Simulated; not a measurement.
Total density of states per atom from r²SCAN+D4 (plane waves, PAW), in 0.25 eV bins, energy from the Fermi level:

```tsv
E (eV)	states/eV/atom
-7.85	0.03
-7.60	0.04
-7.35	0.14
-7.10	0.74
-6.85	0.71
-6.60	0.51
-6.35	0.40
-6.10	0.05
-5.85	0.00
-5.60	0.00
-5.35	0.08
-5.10	0.23
-4.85	0.72
-4.60	0.40
-4.35	0.63
-4.10	0.72
-3.85	0.26
-3.60	0.44
-3.35	0.78
-3.10	0.44
-2.85	0.20
-2.60	0.31
-2.35	0.54
-2.10	0.59
-1.85	0.40
-1.60	0.46
-1.35	0.58
-1.10	0.23
-0.85	0.25
-0.60	0.30
-0.35	0.36
-0.10	0.46
0.15	1.10
0.40	0.21
0.65	0.00
0.90	0.00
1.15	0.00
1.40	0.00
1.65	0.00
1.90	0.00
2.15	0.00
2.40	0.00
2.65	0.01
2.90	0.05
3.15	0.83
3.40	0.76
3.65	0.58
3.90	0.42
4.15	0.59
4.40	0.43
4.65	0.69
```

Task: Which compound is it?
(A) BP2, buckled pentagonal (penta-graphene)-type layer
(B) YB, hexagonal MBene M2B2-type layer
(C) B, χ3 borophene-type layer
(D) B, Pmmm layer

Result: A, BP2, buckled pentagonal (penta-graphene)-type layer

Space group P-42_1m (buckled pentagonal (penta-graphene)-type). The layer was typed in or built on a layer type; whether it exists free-standing was not checked. The cell was relaxed with r²SCAN+D4 under the symmetry of its start; its stability against distortions is not shown here.

Potentials: the later of the program's two PAW sets.
